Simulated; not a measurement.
# RaGe3 (AuCu3-type structure)

The computed numbers are results of PBE, scalar-relativistic (no spin polarisation) in a plane-wave PAW code at 600 eV, 8×8×8 k-mesh, Gaussian smearing of 0.05 eV; PAW files: the program's generated set soft_2.

```
CELL_PARAMETERS angstrom
4.75505 0.00000 0.00000
0.00000 4.75505 0.00000
0.00000 0.00000 4.75505
ATOMIC_POSITIONS crystal
Ra 0.00000 0.00000 0.00000
Ge 0.00000 0.50000 0.50000
Ge 0.50000 0.50000 0.00000
Ge 0.50000 0.00000 0.50000
```

The structure was built from a prototype; whether the compound forms in it isn't claimed.

Cell and atoms are those of this level's equilibrium.

Path: Γ–X–M–Γ–R–X | R–M, with Γ = (0.000, 0.000, 0.000), X = (0.000, 0.500, 0.000), M = (0.500, 0.500, 0.000), R = (0.500, 0.500, 0.500) in reciprocal vectors of the calculation's cell.

Is it a metal or an insulator, and if it has a gap, where are the band edges on this path?

A metal: bands cross the Fermi level.

Bands as a text map, energy in eV from the Fermi level (dashes), each leg drawn with the same width:
```
  2.79 |        *                      *  *     *    
  2.57 |    *      *             *     * *           
  2.36 |         *                *   *         *    
  2.14 |          *     ***    **                    
  1.93 |     *    *                     *        *   
  1.71 |         *             *                 *   
  1.50 |                                 *           
  1.29 |**    *    *    **  ***        * *        *  
  1.07 | *     *********  ***    *        **      ***
  0.86 |  **        ** **                 *          
  0.64 |    ****    *  * * ** * *        * *         
  0.43 |  *     *    *                             * 
  0.21 |       * * *  *   *                *        *
  0.00 |---*------*-------*-----*-------*------------
 -0.21 |      * * **     * *   *        *            
 -0.43 |    *    *      *                            
 -0.64 |     *      ****               *  *        **
 -0.86 |     *      ****  **   ***    *  *      *** *
 -1.07 |    * ***  **   *        ******   ******   * 
 -1.29 |   *      *     **  * *    * * ***    *      
 -1.50 |***      ***     *****                    *  
 -1.71 |   ***  **          *     *   *   *    *     
 -1.93 |      *** *        *  *         ****         
 -2.14 |                 **            **        *   
 -2.36 |           *                            *    
 -2.57 |                *      *       *             
 -2.79 |            *                           **   
 -3.00 |               *        ***               *  
        Γ      X      M      Γ      R      XR       M
```

For elements this heavy, spin–orbit coupling would shift levels and gaps; it isn't included here.

Time and hardware: the PBE single point behind this (4 atoms in its input) took 40 s on 2 threads (processor not recorded). The program was a development build.
